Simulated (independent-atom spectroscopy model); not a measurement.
YPH₄O₆: photoelectron survey

Material: YPH₄O₆, density 3.063 g/cm³ (from a DFT-relaxed cell). Simulated without chemical shifts from Dirac-Slater cross sections, dipole angular factors and TPP-2M paths; analyser transmission is flat. The TPP-2M gap parameter is set to 0, which shortens the paths if the solid is an insulator. The tabulated P 2p energy lies about 5 eV above that of elemental phosphorus, near the values of phosphates. At this photon energy non-dipole terms are ignored and TPP-2M is extrapolated. Listed are full shells bound by more than 14 eV, with kinetic energy above 150 eV and area above 1 % of the strongest (a doublet is listed only if both partners pass the cuts on binding and kinetic energy, and then whole if its stronger partner passes 1 %); Auger lines and the 2s levels of N, O and F are left out, and shallow levels are bands in real solids.

Conditions: photon energy 5414.7 eV, 45° between source and analyser.

| binding energy (eV) | assignment | relative intensity |
| --- | --- | --- |
| 23.1 | Y 4p3/2 | 2.6 |
| 24.4 | Y 4p1/2 | 1.4 |
| 43.8 | Y 4s | 2.4 |
| 135.3 | P 2p3/2 | 1.1 |
| 136.2 | P 2p1/2 | 0.56 |
| 155.8 | Y 3d5/2 | 4.1 |
| 157.7 | Y 3d3/2 | 2.9 |
| 189.3 | P 2s | 4.5 |
| 298.8 | Y 3p3/2 | 19.6 |
| 310.6 | Y 3p1/2 | 10.8 |
| 392.0 | Y 3s | 14.8 |
| 532.0 | O 1s | 34.8 |
| 2080.0 | Y 2p3/2 | 100.0 |
| 2145.5 | P 1s | 48.8 |
| 2156.0 | Y 2p1/2 | 54.3 |
| 2373.0 | Y 2s | 54.8 |

No peak is listed for H: its lines are not excited, lie outside the range or fall under the cut.
